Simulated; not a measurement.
Here is the system:

In₂Pt:
Space group Fd-3m, origin choice 1 (No. 227); a = b = c = 7.9450 Å, α = β = γ = 90.00°

| atom | site | symmetry | x | y | z |
|---|---|---|---|---|---|
| In | 16c | .-3m | 0.1250 | 0.1250 | 0.1250 |
| Pt | 8b | -43m | 0.5000 | 0.5000 | 0.5000 |
(The calculation used a cell of 6 atoms; values per cell refer to that cell.)

This is the PBEsol-relaxed structure.

Q: All from DFT-PBEsol with PAW potentials, unless another level is named. Estimate the formation energy from the elements (no fitted shifts).

A: 0.54 eV/atom.

Q: Predict the density of states at the Fermi level.

A: 0.60 states/eV per atom (mean over ±0.08 eV).

A made-up cell: these elements were put on the sites of a structure type; neither database checked (COD, Materials Project) lists it. COD files the formula under space group No. 225, so this cell is another polymorph or a model. Whether it is the stable phase at ambient conditions was not checked. The cell was relaxed with PBEsol under the symmetry of its start; whether a distortion lowers the energy is not shown. The run is not spin-polarised. The references are the lowest solids computed at this level, not always the standard phases. Spin–orbit coupling is left out wherever it is not named.

Potentials: the earlier of the program's two PAW sets. The files were generated under PBE; for other functionals the program regenerates the frozen cores, and for LDA and PBEsol the local potential too.
